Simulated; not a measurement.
Given:

MnCuO2:
```cif
data_CuMnO2
_chemical_formula_sum 'Mn1 Cu1 O2'
_space_group_name_H-M_alt 'P 1'
_space_group_IT_number 1
_cell_length_a 3.14968
_cell_length_b 3.14968
_cell_length_c 5.86118
_cell_angle_alpha 77.754
_cell_angle_beta 102.246
_cell_angle_gamma 125.387
loop_
_space_group_symop_operation_xyz
  'x, y, z'
loop_
_atom_site_label
_atom_site_type_symbol
_atom_site_fract_x
_atom_site_fract_y
_atom_site_fract_z
_atom_site_occupancy
Mn1 Mn 0.00000 0.00000 0.00000 1
Cu1 Cu 0.50000 0.50000 0.50000 1
O1 O 0.59390 0.40610 0.82008 1
O2 O 0.40610 0.59390 0.17992 1
```
The run is spin-polarised, in the one order tried: ferromagnetic.

This is the r²SCAN-relaxed structure.

Task: All from plane-wave PAW r²SCAN, unless another level is named. Predict the Bader charges.

Result: Mn +1.79, Cu +0.62, O -1.20 e.

Space group C2/m. The workflow started from a Materials Project entry (that database holds measured and hypothetical structures alike); the Crystallography Open Database copy checked does not list it. Whether it is the stable phase at ambient conditions was not checked. The r²SCAN relaxation kept the symmetry of its start; its stability against distortions is not shown here. The final state is ferromagnetic, the only order run, not a proven ground state. Other orbital occupations within this spin state were not tried. No Hubbard U is applied.

Potentials: the later of the program's two PAW sets.
